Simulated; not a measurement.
Question: BaSn2 in space group P-3m1 (No. 164; Ba on 1b, Sn on 2d) is relaxed with the unnamed program at the r²SCAN level (PAW). What lattice parameters of the conventional cell result?

Answer: a = 4.709 Å, c = 5.613 Å.

Question: Give the free coordinates with the occupied sites.

Answer: In one choice of origin and axes:

```tsv
atom	site	symmetry	x	y	z
Ba	1b	-3m.	0.0000	0.0000	0.5000
Sn	2d	3m.	0.3333	0.6667	0.1026
```

The first step of the workflow began from a Materials Project structure, measured or hypothetical; the Crystallography Open Database files this formula in space group No. 164, but the cells were not matched. Whether it is the stable phase at ambient conditions was not checked. The r²SCAN relaxation kept the symmetry of its start; its stability against distortions is not shown here. Axis ratios of metals converge slowly with the k-mesh, so a and c are less sure than the volume. Scalar-relativistic: spin–orbit coupling is off unless named, which matters more the heavier the elements.

Potentials: the later of the program's two PAW sets.
